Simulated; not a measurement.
Total density of states per atom from plane-wave PAW PBEsol, in 0.25 eV bins, energy from the valence-band maximum:

```csv
E (eV),states/eV/atom
-7.88,0.14
-7.63,0.23
-7.38,0.34
-7.13,0.64
-6.88,1.08
-6.63,0.68
-6.38,0.34
-6.13,0.23
-5.88,0.55
-5.63,0.78
-5.38,1.28
-5.13,1.92
-4.88,0.99
-4.63,0.77
-4.38,0.75
-4.13,0.61
-3.88,0.30
-3.63,0.17
-3.38,0.10
-3.13,0.06
-2.88,0.03
-2.63,0.08
-2.38,0.19
-2.13,0.40
-1.88,0.95
-1.63,0.93
-1.38,2.19
-1.13,1.95
-0.88,2.32
-0.63,1.79
-0.38,2.24
-0.13,2.95
0.12,0.00
0.37,0.00
0.62,0.00
0.87,0.12
1.12,0.74
1.37,1.14
1.62,1.12
1.87,0.80
2.12,0.08
2.37,0.00
2.62,0.01
2.87,0.01
3.12,0.01
3.37,0.02
3.62,0.02
3.87,0.03
4.12,0.03
4.37,0.04
4.62,0.04
4.87,0.05
5.12,0.06
5.37,0.07
5.62,0.09
```

Problem. Which compound is it?
(A) HfO2, Pbca (Hf on 8c, O on 8c, O on 8c)
(B) NiO, nearly rock salt
(C) Ba2LuRuO6, Fm-3m (Lu on 4a, O on 24e, Ru on 4b, Ba on 8c)
(D) MgO, P4_2/mnm (Mg on 4g, O on 4f)

Solution. B, NiO, nearly rock salt. Top 1 eV of the valence band: Ni 3d 84 %, O 2p 14 %. Bottom 1 eV of the conduction band: Ni 3d 73 %, O 2p 22 %. Projections are on Löwdin-orthogonalised atomic valence shells; empty p or d shells of many metals are not among them.

Space group R-3m (nearly rock salt). The cell lies within 0.08 Å of space group Fm-3m (rock salt), so the lower symmetry may be a remainder of the relaxation or due to the spin order. Symmetry was held in the PBEsol relaxation, as lowered by the spin order. Magnetic state: antiferromagnetic, chosen from 5 collinear starts compared on coarse meshes (ties went to the first, and starts can fall back to one state), not a proven ground state. Textbook magnetic order: antiferromagnetic. No Hubbard U is applied.

Potentials: the later of the program's two PAW sets.
